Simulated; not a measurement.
W₂CF₂:
```yaml
crystal:
  lattice:
    - [2.97925, 0.00000, 0.00000]
    - [-1.48962, 2.58010, 0.00000]
    - [0.00000, 0.00000, 37.00000]
  atoms:
    - { symbol: F, position: [0.00000, 0.00000, 0.42549] }
    - { symbol: W, position: [0.66667, 0.33333, 0.46733] }
    - { symbol: C, position: [0.00000, 0.00000, 0.50000] }
    - { symbol: W, position: [0.33333, 0.66667, 0.53267] }
    - { symbol: F, position: [0.00000, 0.00000, 0.57451] }
```
Free-standing layer in the xy plane with vacuum along z and no interaction between images.

Relaxed with PBE.

**Question.** Tabulate the total density of states from plane-wave PAW PBE.

**Answer.** States/eV per cell of 5 atoms, means over 0.25 eV bins, energy of the bin centre from the Fermi level.

```csv
E (eV),total
-7.85,1.50
-7.60,3.02
-7.35,7.75
-7.10,8.61
-6.85,6.55
-6.60,6.23
-6.35,2.73
-6.10,10.41
-5.85,2.29
-5.60,4.45
-5.35,5.88
-5.10,4.14
-4.85,0.00
-4.60,0.00
-4.35,0.30
-4.10,1.15
-3.85,1.34
-3.60,1.67
-3.35,0.99
-3.10,0.73
-2.85,0.58
-2.60,0.97
-2.35,0.41
-2.10,0.98
-1.85,0.90
-1.60,1.81
-1.35,1.49
-1.10,1.13
-0.85,2.92
-0.60,2.26
-0.35,1.90
-0.10,2.56
0.15,1.97
0.40,1.39
0.65,1.17
0.90,1.15
1.15,2.46
1.40,5.66
1.65,6.33
1.90,4.33
2.15,3.63
2.40,5.50
2.65,1.83
2.90,2.25
3.15,2.97
3.40,2.01
3.65,1.42
3.90,1.06
4.15,0.92
4.40,0.91
4.65,0.79
```

Space group P-3m1 (M2XT2 MXene (hcp sites)-type). The layer was typed in or built on a layer type; whether it exists free-standing was not checked. Symmetry was held in the PBE relaxation. At this level this symmetry-held structure is dynamically unstable (imaginary phonons at the zone centre). No spin polarisation was allowed. No Hubbard U is applied. Scalar-relativistic: spin–orbit coupling is off unless named, which matters more the heavier the elements.

Potentials: the later of the program's two PAW sets.
